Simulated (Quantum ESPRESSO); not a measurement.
```
LuVO4
1.0
   -3.48719     3.48719     3.10428
    3.48719    -3.48719     3.10428
    3.48719     3.48719    -3.10428
Lu V O
2 2 8
Cartesian
  0.00000   3.48719   1.55214
  0.00000   0.00000   0.00000
  0.00000   0.00000   3.10428
  3.48719   0.00000   1.55214
  4.79998   0.00000   0.45062
  0.00000   1.31279   2.00276
  2.17441   0.00000   0.45062
  3.48719   2.17441  -1.10152
  1.31279   0.00000   4.20581
  3.48719  -1.31279   2.65367
  2.17441   3.48719   1.10152
  3.48719   1.31279   2.65367
```
The geometry is a computed Materials Project entry, not a measured one. It is LuVO4 in I4₁/amd; whether this form has been observed was not checked. Stability against distortions was not tested. Forces on the atoms reach 0.38 eV/Å at this level. The run has no spin polarisation.

A lattice sum over point charges, one formal value an element (Lu +3, V +5, O -2), with no Sternheimer factor, costs far less than a self-consistent run. Taken along the main axis of each site's self-consistent tensor, it gives:

```tsv
site	V along that axis, point charges (a.u.)
Lu (atoms 1, 2)	0.054
V (atoms 3, 4)	-0.034
```

Task: How do the values of PBE PAW (JTH datasets; density from pw.x of a modified build of Quantum ESPRESSO, gradients reconstructed from it by a script) compare?

Result: 
```
site  Vzz, PAW (a.u.)  PAW over point charges
----  ---------------  ----------------------
Lu              1.725                      32
V              -0.420                      12
```
  Cores are frozen. Against all-electron runs on small test molecules, this scheme's |Vzz| missed by −2 to +6 % on O. Lu, V had no test against all-electron runs. Spin–orbit coupling is left out, a limit on Lu. Where η passes 0.9 the sign of Vzz means little.
